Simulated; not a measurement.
NbAu$_{2}$ in space group P6/mmm (No. 191; Au on 2d, Nb on 1a) at seven volumes, the unnamed program at the PBE level (PAW), shape and atoms relaxed at each. One row is withheld.

| V (Å³/atom) | P (GPa) |
|---|---|
| 15.962 | ? |
| 16.488 | 13.01 |
| 17.015 | 5.90 |
| 17.541 | 0.00 |
| 18.067 | -4.91 |
| 18.593 | -8.97 |
| 19.119 | -12.33 |

**Question.** Fit the shown pressures and predict the withheld one.

**Answer.** P = (3/2)B₀(x^(7/2) − x^(5/2))[1 + (3/4)(B′ − 4)(x − 1)] with x = (V₀/V)^(2/3). Least squares on the six rows gives V₀ = 17.541 Å³/atom, B₀ = 179 GPa, B′ = 5.20. At V = 15.962, x = 1.0649 and P = 21.59 GPa. The run itself gave 21.55 GPa.

The workflow started from an entry of the Crystallography Open Database (COD). Its standing as an ambient phase is unchecked. The PBE relaxation kept the symmetry of its start; its stability against distortions is not shown here. No spin polarisation was allowed. Scalar-relativistic: spin–orbit coupling is off unless named, which matters more the heavier the elements.

Potentials: the later of the program's two PAW sets.
